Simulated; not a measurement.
SiO$_{2}$:
```yaml
crystal:
  lattice:
    - [5.02842, 0.00000, 0.00000]
    - [0.00000, 5.02842, 0.00000]
    - [0.00000, 0.00000, 7.01050]
  atoms:
    - { symbol: Si, position: [0.20197, 0.20197, 0.00000] }
    - { symbol: Si, position: [0.29803, 0.70197, 0.75000] }
    - { symbol: Si, position: [0.79803, 0.79803, 0.50000] }
    - { symbol: Si, position: [0.70197, 0.29803, 0.25000] }
    - { symbol: O, position: [0.60185, 0.73960, 0.67830] }
    - { symbol: O, position: [0.76040, 0.10185, 0.42830] }
    - { symbol: O, position: [0.39815, 0.26040, 0.17830] }
    - { symbol: O, position: [0.23960, 0.89815, 0.92830] }
    - { symbol: O, position: [0.10185, 0.76040, 0.57170] }
    - { symbol: O, position: [0.26040, 0.39815, 0.82170] }
    - { symbol: O, position: [0.89815, 0.23960, 0.07170] }
    - { symbol: O, position: [0.73960, 0.60185, 0.32170] }
```

Tensor components refer to the Cartesian frame of this cell.

Give the high-frequency dielectric tensor and the Born effective charge tensors of the independent atoms from DFPT, plane-wave PAW PBEsol.


ε∞:
```
2.28  0.00  0.00
0.00  2.28  0.00
0.00  0.00  2.27
```
Z* of atom 1 (Si), rows: field, columns: displacement, in e:
```
 3.36   0.02   0.20
 0.02   3.36  -0.20
-0.35   0.35   3.31
```
Z* of atom 5 (O), rows: field, columns: displacement, in e:
```
-2.34  -0.22   0.85
-0.16  -1.02   0.07
 0.85   0.21  -1.66
```

Space group P4_32_12. The first step of the workflow began from a Materials Project structure, measured or hypothetical; the Crystallography Open Database files this formula in space group No. 96, but the cells were not matched. It is not the phase usual at ambient conditions (space group No. 92, 152, 154). The cell was relaxed with PBEsol under the symmetry of its start; its stability against distortions is not shown here.

Potentials: the earlier of the program's two PAW sets. The files were generated under PBE; for other functionals the program regenerates the frozen cores, and for LDA and PBEsol the local potential too.
